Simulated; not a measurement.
Starting cell, KNbO3 (tetragonal-perovskite type, space group P4mm):

```
CELL_PARAMETERS angstrom
      7.98536     0.00000     0.00000
      0.00000     3.99268     0.00000
      0.00000     0.00000     4.22274
ATOMIC_POSITIONS crystal
  Nb 0.25000 0.50000 0.45861
  Nb 0.75000 0.50000 0.45861
  K  0.00000 0.00000 0.94096
  K  0.50000 0.00000 0.94096
  O  0.25000 0.50000 0.89285
  O  0.75000 0.50000 0.89285
  O  0.25000 0.00000 0.40679
  O  0.75000 0.00000 0.40679
  O  0.00000 0.50000 0.40679
  O  0.50000 0.50000 0.40679
```

The atoms are displaced by Q × the pattern below (from a DFPT mode at X = (0.5, 0.0, 0.0), largest move 1; Q in Å), at fixed cell. (q is in reciprocal vectors of the primitive cell; the cell shown is doubled to hold the pattern.)

```
atom       x      y       z
----  ------  -----  ------
Nb1   -0.070  0.000   0.000
Nb2    0.070  0.000   0.000
K3     0.000  0.000  -0.020
K4     0.000  0.000   0.020
O5    -0.603  0.000   0.000
O6     0.603  0.000   0.000
O7     0.214  0.000   0.000
O8    -0.214  0.000   0.000
O9     0.000  0.000   1.000
O10    0.000  0.000  -1.000
```

These are PBE (plane waves to 420 eV, PAW, scalar-relativistic) values and carry that method's errors. k mesh 4×8×8 (Γ-centred), Fermi-Dirac smearing 0.05 eV. E stands for the smeared free energy. KNbO3 is run without spin polarisation. KNbO3 was relaxed with its symmetry unable to fall. This is a high-temperature form of KNbO3. The zero of ΔE is the undisplaced structure.

```json
[
 {"Q (Å)": "-0.100", "ΔE (eV/cell)": "0.0891"},
 {"Q (Å)": "-0.067", "ΔE (eV/cell)": "0.0395"},
 {"Q (Å)": "-0.033", "ΔE (eV/cell)": "0.0099"},
 {"Q (Å)": "0.000", "ΔE (eV/cell)": "0.0000"},
 {"Q (Å)": "0.033", "ΔE (eV/cell)": "0.0099"},
 {"Q (Å)": "0.067", "ΔE (eV/cell)": "0.0395"},
 {"Q (Å)": "0.100", "ΔE (eV/cell)": "0.0891"}
]
```

Question: Which DFPT wavenumber at X = (0.5, 0.0, 0.0) belongs to this mode?
A) 623 cm⁻¹
B) 426 cm⁻¹
C) 227 cm⁻¹
D) 324 cm⁻¹

Answer: D, 324 cm⁻¹. The curvature of the scan gives 324 cm⁻¹

(A displaced cell: forces are minus the slopes of the energy, force constants its curvatures, and phonons follow from these.)
